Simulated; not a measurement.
Input file for the program:

Input:
```yaml
crystal:
  lattice:
    - [4.1247958255, 0.0, 0.0]
    - [-2.0623979127, 3.5721779703, 0.0]
    - [0.0, 0.0, 6.7093042732]
  atoms:
    - { symbol: Cd, position: [0.6666666667, 0.3333333333, 0.5001920102] }
    - { symbol: Cd, position: [0.3333333333, 0.6666666667, 0.0001920102] }
    - { symbol: S, position: [0.6666666667, 0.3333333333, 0.8768079898] }
    - { symbol: S, position: [0.3333333333, 0.6666666667, 0.3768079898] }
kpoints:
  mp_grid: { grid: [8, 8, 4] }
basis: { xc_grid: 2 }
hamiltonian:
  xc: pbesol
  pseudopotentials: { paw: { folder: ./paw }, kind: paw }
scf:
  occupations: { method: gaussian, width: 0.01 }
relax:
  f_tol: 0.002
  max_steps: 60
  cell: { stress_tol: 0.008 }
output: { eigenvalues: true }
```

Output (shortened):

```
Pseudopotential: Cd, paw, valence charge 20
Pseudopotential: S, paw, valence charge 6
Functional definition: PBEsol
Crystal: 4 atoms, lattice volume = 98.858 Å³
Basis set: ecut = 420 eV, 1943 PW (Γ), exchange–correlation on 60×60×90 points (8 copies of the dense FFT grid, shifted against one another)
Bands: 32, of which v1, the nominal top of the filled ones, is band 26 counted from 1 (25 counted from 0)
Symmetry: 12 space group operations
Space group: P63mc (ITA 186), of the structure as read, at distance tolerance 4.6e-5 Å
k-points: 30 of 256 (time reversal used)
SCF iter   1: F=—  HF=-18140.696372 eV  |F-HF|=—  |Δ(HF+E_count)|=         —  Δρ=2.55e-2  dr2=5.00e-1  ethr=3.10e-3  ⟨swp⟩=7.2  Hψ=4294  notcnv=0
preconditioner: auto → Resta (q_TF=auto, 2.451 Å⁻¹)
SCF iter   2: F=—  HF=-18140.596475 eV  |F-HF|=—  |Δ(HF+E_count)|=   9.99e-2  Δρ=1.29e-2  dr2=1.30e-1  ethr=9.61e-4  ⟨swp⟩=2.9  Hψ=1760  notcnv=0  defer=51
SCF iter   3: F=—  HF=-18140.583583 eV  |F-HF|=—  |Δ(HF+E_count)|=   1.29e-2  Δρ=4.04e-3  dr2=1.49e-2  ethr=2.49e-4  ⟨swp⟩=2.1  Hψ=1177  notcnv=0  defer=51
SCF iter   4: F=—  HF=-18140.583521 eV  |F-HF|=—  |Δ(HF+E_count)|=   6.22e-5  Δρ=8.62e-4  dr2=9.45e-4  ethr=2.86e-5  ⟨swp⟩=2.1  Hψ=1506  notcnv=0  defer=51
SCF iter   5: F=—  HF=-18140.584438 eV  |F-HF|=—  |Δ(HF+E_count)|=   9.17e-4  Δρ=3.40e-4  dr2=1.70e-4  ethr=1.82e-6  ⟨swp⟩=2.3  Hψ=1337  notcnv=0  defer=51
SCF iter   6: F=—  HF=-18140.584707 eV  |F-HF|=—  |Δ(HF+E_count)|=   2.70e-4  Δρ=7.71e-5  dr2=5.70e-6  ethr=3.27e-7  ⟨swp⟩=2.0  Hψ=1551  notcnv=0  defer=51
SCF iter   7: F=—  HF=-18140.584731 eV  |F-HF|=—  |Δ(HF+E_count)|=   2.34e-5  Δρ=1.24e-5  dr2=2.01e-7  ethr=1.10e-8  ⟨swp⟩=2.0  Hψ=1488  notcnv=0  defer=51
SCF iter   8: F=-18140.584731 eV  HF=-18140.584731 eV  |F-HF|=1.67e-8  |Δ(HF+E_count)|=   4.36e-7  Δρ=2.80e-6  dr2=1.20e-8  ethr=1.92e-10  ⟨swp⟩=10.6  Hψ=4698  notcnv=0
SCF 1 converged in 8 iterations: F = -18140.584731 eV  dr2 = 1.20e-8
relax step   1: F+E_penalty+E_count = -18140.58473119 eV  Δ(F+E_penalty+E_count) = +0.000e0 eV  max|allowed force component| = 5.520e-5 eV/Å  Δτ_max = 0.0000 Å  P = -0.008 GPa  Ω = 98.858 Å³  (8 SCF iters, dr2 threshold 1.00e-7 eV, accepted)
Crystal: 4 atoms, lattice volume = 98.845 Å³
iter 1 solved again at ethr=2.64e-10 eV; its pass at ethr=3.10e-3 eV (dr2=1.37e-7 eV) is discarded
SCF iter   1: F=—  HF=-18140.584740 eV  |F-HF|=—  |Δ(HF+E_count)|=         —  Δρ=1.15e-5  dr2=7.58e-8  ethr=2.64e-10  ⟨swp⟩=3.0  Hψ=5121  notcnv=0
preconditioner: auto → Resta (q_TF=auto, 2.451 Å⁻¹)
SCF iter   2: F=—  HF=-18140.584734 eV  |F-HF|=—  |Δ(HF+E_count)|=   5.86e-6  Δρ=6.34e-6  dr2=2.59e-8  ethr=1.46e-10  ⟨swp⟩=1.0  Hψ=960  notcnv=0
SCF iter   3: F=—  HF=-18140.584734 eV  |F-HF|=—  |Δ(HF+E_count)|=   9.01e-9  Δρ=1.18e-6  dr2=1.84e-9  ethr=4.98e-11  ⟨swp⟩=2.0  Hψ=1438  notcnv=0
SCF iter   4: F=—  HF=-18140.584734 eV  |F-HF|=—  |Δ(HF+E_count)|=   1.39e-9  Δρ=5.29e-7  dr2=3.89e-10  ethr=1.00e-12  ⟨swp⟩=5.0  Hψ=3595  notcnv=0
SCF iter   5: F=-18140.584734 eV  HF=-18140.584734 eV  |F-HF|=3.64e-11  |Δ(HF+E_count)|=  3.78e-10  Δρ=1.76e-7  dr2=3.48e-11  ethr=1.00e-12  ⟨swp⟩=4.8  Hψ=3218  notcnv=0
SCF 2 converged in 5 iterations: F = -18140.584734 eV  dr2 = 3.48e-11
relax step   2: F+E_penalty+E_count = -18140.58473390 eV  Δ(F+E_penalty+E_count) = -2.713e-6 eV  max|allowed force component| = 2.837e-4 eV/Å  Δτ_max = 0.0001 Å  P =  0.000 GPa  Ω = 98.845 Å³  energy of the carried Pulay correction = +1.792e-6 eV  (5 SCF …
Crystal: 4 atoms, lattice volume = 98.845 Å³
iter 1 solved again at ethr=5.58e-7 eV; its pass at ethr=3.10e-3 eV (dr2=2.90e-4 eV) is discarded
SCF iter   1: F=—  HF=-18140.584743 eV  |F-HF|=—  |Δ(HF+E_count)|=         —  Δρ=2.06e-6  dr2=2.83e-9  ethr=5.58e-7  ⟨swp⟩=4.0  Hψ=7260  notcnv=0
preconditioner: auto → Resta (q_TF=auto, 2.451 Å⁻¹)
SCF iter   2: F=—  HF=-18140.584733 eV  |F-HF|=—  |Δ(HF+E_count)|=   9.77e-6  Δρ=1.63e-6  dr2=1.87e-9  ethr=5.45e-12  ⟨swp⟩=4.0  Hψ=2640  notcnv=0
SCF iter   3: F=—  HF=-18140.584733 eV  |F-HF|=—  |Δ(HF+E_count)|=  4.98e-10  Δρ=8.91e-7  dr2=5.58e-10  ethr=3.60e-12  ⟨swp⟩=2.2  Hψ=1523  notcnv=0
SCF iter   4: F=—  HF=-18140.584733 eV  |F-HF|=—  |Δ(HF+E_count)|=  1.38e-10  Δρ=4.26e-7  dr2=1.28e-10  ethr=1.07e-12  ⟨swp⟩=2.6  Hψ=1486  notcnv=0
SCF iter   5: F=—  HF=-18140.584733 eV  |F-HF|=—  |Δ(HF+E_count)|=  2.18e-11  Δρ=6.41e-8  dr2=3.26e-12  ethr=1.00e-12  ⟨swp⟩=1.0  Hψ=960  notcnv=0
SCF iter   6: F=-18140.584733 eV  HF=-18140.584733 eV  |F-HF|=7.28e-12  |Δ(HF+E_count)|=  3.64e-12  Δρ=8.24e-9  dr2=8.22e-14  ethr=1.00e-12  ⟨swp⟩=5.9  Hψ=3700  notcnv=0
SCF 3 converged in 6 iterations: F = -18140.584733 eV  dr2 = 8.22e-14
relax step   3: F+E_penalty+E_count = -18140.58473283 eV  Δ(F+E_penalty+E_count) = +1.072e-6 eV  max|allowed force component| = 2.835e-4 eV/Å  Δτ_max = 0.0000 Å  P =  0.000 GPa  Ω = 98.845 Å³  stress off target by 1.28e-3 GPa  SCF on the basis re-selected at …
basis re-selected at this cell: Δ(F+E_penalty+E_count) = +1.072e-6 eV, ΔP =  0.000 GPa vs the last step
the relaxation is at rest under the 12 symmetry operations that the run kept from its start: a minimum is not shown …
SCF converged after 6 iterations
Free energy (F): -18140.584733 eV
Harris-Foulkes:  -18140.584733 eV  (|F-HF|=7.28e-12)
Internal energy: -18140.584733 eV  (E = F + TS)
E sigma→0 (E₀):  -18140.584733 eV
Fermi energy:    7.401710 eV
--- Per-component energies (eV) ---
  E_band       = -1015.643760
  E_kinetic    = 1091.696627
  E_local      = -8077.692398  (includes V_loc(G=0)·N_el)
  E_nonlocal   = 315.468511
  E_hartree    = 3671.315999
  E_xc         = -486.862949
  E_vxc        = -556.311646  (∫ρ·V_xc dr)
  E_paw        = -9243.314820  (= ΣΔE_a)
  E_vpaw       = -1131.437487  (= ΣTr[D̂ρ^β])
  E_aug_tail   = 0.000656  (compensation charges beyond the density's cutoff)
  E_ewald      = -5412.004179
  E_core_change = 0.807820  (= ΣΔE_core)
  E_smearing   =  0.000000  (= −TS)
  E_closure    = 0.000000  (closes the sum)
  Σ components = -18140.584733   (vs F -18140.584733, Δ=0.00e0)
  [band-id]    e_kinetic+e_local+e_nonlocal+2·e_hartree+e_vxc+e_vpaw+e_augmentation_tail = -1015.643739   (vs E_band -1015.643760, Δ=2.05e-5)
--- Forces (eV/Å), atoms counted from 1 ---
  atom   1  Cd     0.00000000     0.00000000     0.00028347
  atom   2  Cd     0.00000000     0.00000000     0.00028347
  atom   3  S      0.00000000     0.00000000    -0.00028358
  atom   4  S      0.00000000     0.00000000    -0.00028358
  max |Σ_I F_I| component: 2.05e-7 eV/Å
--- Stress (GPa, compression-positive) ---
       -0.000683       0.000000       0.000000
        0.000000      -0.000683       0.000000
        0.000000       0.000000       0.001283
  P = ⅓ Tr σ =  0.0000 GPa ( 0.000 kbar)
--- Band table (eV; the first three rows and the last of 30) ---
  k-point 0: bands = ["-94.3474", "-94.3473", "-55.4446", "-55.4446", "-55.4446", "-55.4445", "-55.4445", "-55.4439", "-5.5504", "-5.0995", "-0.8614", "-0.8547", "-0.8547", "-0.7683", "-0.7683", "-0.4242", "-0.4242", "-0.3285", "-0.3285", "0.0187", "2.3767", …
  k-point 1: bands = ["-94.3474", "-94.3473", "-55.4446", "-55.4446", "-55.4445", "-55.4445", "-55.4445", "-55.4440", "-5.4831", "-5.1631", "-0.8455", "-0.8455", "-0.8168", "-0.7846", "-0.7846", "-0.4071", "-0.4071", "-0.3393", "-0.3393", "-0.2679", "3.0150", …
  k-point 2: bands = ["-94.3474", "-94.3474", "-55.4445", "-55.4445", "-55.4445", "-55.4445", "-55.4442", "-55.4442", "-5.3213", "-5.3213", "-0.8186", "-0.8186", "-0.8186", "-0.8186", "-0.6366", "-0.6366", "-0.3702", "-0.3702", "-0.3702", "-0.3702", "4.3311", …
  k-point 29: bands = ["-94.3473", "-94.3473", "-55.4450", "-55.4450", "-55.4448", "-55.4448", "-55.4441", "-55.4441", "-5.0005", "-5.0005", "-0.6763", "-0.6763", "-0.6464", "-0.6464", "-0.4402", "-0.4402", "-0.3848", "-0.3848", "0.1537", "0.1537", "2.7343", …
--- Relaxed structure (2 steps of the walk, 2 accepted, 1 SCFs on fresh bases) ---
  F+E_penalty+E_count = -18140.58473283 eV   max|allowed force component| = 2.835e-4 eV/Å   (the final SCF, on the basis selected at the relaxed cell)
  cell:  # Å, volume = 98.8451 Å³
    - [4.124373089102002, -2.8864634203302943e-11, 0.0]
    - [-2.062186544526003, 3.571811869861665, 0.0]
    - [0.0, 0.0, 6.709783298236351]
  atoms:
    - { symbol: Cd, position: [0.6666666666666665, 0.33333333333333337, 0.500209011790425] }
    - { symbol: Cd, position: [0.3333333333333332, 0.6666666666666667, 0.0002090117904249174] }
    - { symbol: S, position: [0.6666666666666665, 0.33333333333333337, 0.876790988209575] }
    - { symbol: S, position: [0.3333333333333332, 0.6666666666666667, 0.376790988209575] }
```

Cost: around 12 core-seconds (rough) on shared cores.

Space group P6_3mc (wurtzite). The cell was relaxed with PBEsol under the symmetry of its start. Spin–orbit coupling is left out wherever it is not named.

Potentials: the earlier of the program's two PAW sets. The files were generated under PBE; for other functionals the program regenerates the frozen cores, and for LDA and PBEsol the local potential too.

The program is a plane-wave DFT code.
